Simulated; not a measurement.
Input:

NaNbO3 (space group P4/mbm)

```xyz
10
Lattice="5.4780 0.0000 0.0000 0.0000 5.4780 0.0000 0.0000 0.0000 3.9606" Properties=species:S:1:pos:R:3 pbc="T T T"
Na     0.0000     2.7390     1.9803
Na     2.7390     0.0000     1.9803
Nb     2.7390     2.7390     0.0000
Nb     0.0000     0.0000     0.0000
O      4.4013     3.8156     0.0000
O      1.0766     1.6623     0.0000
O      1.6623     4.4013     0.0000
O      3.8156     1.0766     0.0000
O      0.0000     0.0000     1.9803
O      2.7390     2.7390     1.9803
```

E(V) scan at fixed shape, V₀ the volume above. The atoms relax within the cell's symmetry.

The numbers are results of r2SCAN (plane waves to 500 eV, PAW, scalar-relativistic), not measurements. k mesh 6×6×8 (Γ-centred), Fermi-Dirac smearing 0.05 eV. Energies are smeared free energies. Stress and pressure are positive under compression. The relaxing atoms change the space group within the scan (P4/mmm at V/V₀ = 1.160), so nothing is fitted. NaNbO3 is run without spin polarisation. NaNbO3 was relaxed with its symmetry unable to fall. This is one of several known forms of NaNbO3; the measured ambient cells at hand have space group No. 57. The zero of ΔE is the relaxed starting cell.

The scan covers V/V₀ from 0.840 to 1.160 in 9 points.

Q: What pressure does the cell carry at V/V₀ = 0.840?

A: 40.7 GPa.

Q: What is ΔE at V/V₀ = 0.840?

A: 203.8 meV/atom.

Q: What is ΔE at V/V₀ = 1.160?

A: 110.6 meV/atom.

(A scan under strain: stresses follow from slopes of the energy per volume, elastic moduli from its curvatures.)
